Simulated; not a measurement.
# NMR crystallography of Bi2S3: given against relaxed positions

Start: a COD entry, atoms as given.

```cif
data_Bi2S3
_symmetry_space_group_name_H-M 'Pnma'
_symmetry_Int_Tables_number 62
_cell_length_a 11.2690
_cell_length_b 3.9717
_cell_length_c 11.1290
_cell_angle_alpha 90.000
_cell_angle_beta 90.000
_cell_angle_gamma 90.000
loop_
_atom_site_label
_atom_site_type_symbol
_atom_site_symmetry_multiplicity
_atom_site_Wyckoff_symbol
_atom_site_fract_x
_atom_site_fract_y
_atom_site_fract_z
Bi1 Bi 4 c 0.0164 0.2500 0.6745
Bi5 Bi 4 c 0.3406 0.2500 0.4661
S9 S 4 c 0.0494 0.2500 0.1311
S13 S 4 c 0.3773 0.2500 0.0604
S17 S 4 c 0.2165 0.2500 0.8069
```

One atom of each set is listed.

Computed with an electronic-structure code: DFT, PBE, plane waves and PAW, scalar-relativistic, 420 eV cutoff, Γ-centred 3×7×3 k-points, Fermi–Dirac smearing 0.02 eV.

The largest force at the start is 0.42 eV/Å. Relaxing the ions at fixed cell moves them by 0.069 Å at most (atom 3, Bi) and 0.043 Å rms. End positions:

Bi1 (0.0103, 0.2500, 0.6751)
Bi5 (0.3368, 0.2500, 0.4680)
S9 (0.0500, 0.2500, 0.1293)
S13 (0.3774, 0.2500, 0.0564)
S17 (0.2165, 0.2500, 0.8064)

```json
{"site": "Bi1", "moved (Å)": "0.069", "first shell before": "7 S at 2.64–3.39 Å", "first shell after": "7 S at 2.70–3.32 Å", "V_zz before (10²¹ V/m²)": "10.89", "η before": "0.73"}
{"site": "Bi5", "moved (Å)": "0.048", "first shell before": "7 S at 2.59–3.33 Å", "first shell after": "7 S at 2.64–3.28 Å", "V_zz before (10²¹ V/m²)": "-23.6", "η before": "0.05"}
{"site": "S9", "moved (Å)": "0.021", "first shell before": "5 Bi at 2.59–3.03 Å", "first shell after": "5 Bi at 2.64–3.02 Å", "V_zz before (10²¹ V/m²)": "4.68", "η before": "0.87"}
{"site": "S13", "moved (Å)": "0.044", "first shell before": "2 Bi at 2.64 Å, angle 97°; also 1 Bi at 3.05 Å", "first shell after": "5 Bi at 2.70–3.28 Å", "V_zz before (10²¹ V/m²)": "-9.25", "η before": "0.32"}
{"site": "S17", "moved (Å)": "0.006", "first shell before": "3 Bi at 2.69–2.74 Å", "first shell after": "3 Bi at 2.74–2.75 Å; also 1 Bi at 3.32 Å", "V_zz before (10²¹ V/m²)": "-2.59", "η before": "0.35"}
```

Question: What are V_zz and η after the relaxation?

Answer: 

| site | V_zz after | η after | change of V_zz |
| --- | --- | --- | --- |
| Bi1 | 6.29 | 0.89 | -4.60 |
| Bi5 | -17.78 | 0.10 | +5.83 |
| S9 | -3.93 | 0.97 | – |
| S13 | -8.43 | 0.10 | +0.82 |
| S17 | -2.37 | 0.21 | +0.22 |

The largest change of V_zz along a kept axis is on Bi5, from -23.6 to -17.78. In per cent, |V_zz| changes by -42 to -25 on Bi, -9 on S (all sites that start above 0.5, bar those whose gradient vanishes or changes sign or whose main axis turns by over 40°). Where |V_zz| stays above 0.1 and the axes keep their order, η moves most on S13, from 0.32 to 0.10. On S9 the largest principal value lies along another axis in the second run, so the two V_zz can't be compared directly.

Spin–orbit coupling is left out, which by the program's warning shifts gradients at and beside heavy atoms such as Bi by some per cent, and by up to a factor of two.

Run times: of two timed runs behind this (inputs of 20 atoms), the shorter needed 73 s of wall time and the longer 3.2 min, on 2 threads of Intel Xeon at 2.5 GHz (Skylake/Cascade Lake). Launch command: `dft run input.yaml --threads 2 --pin off --max-ram 5120MiB --backend cpu --events-out ev --progress --plain --runs-dir out`. The hosts were shared with other jobs. The program was a development build.
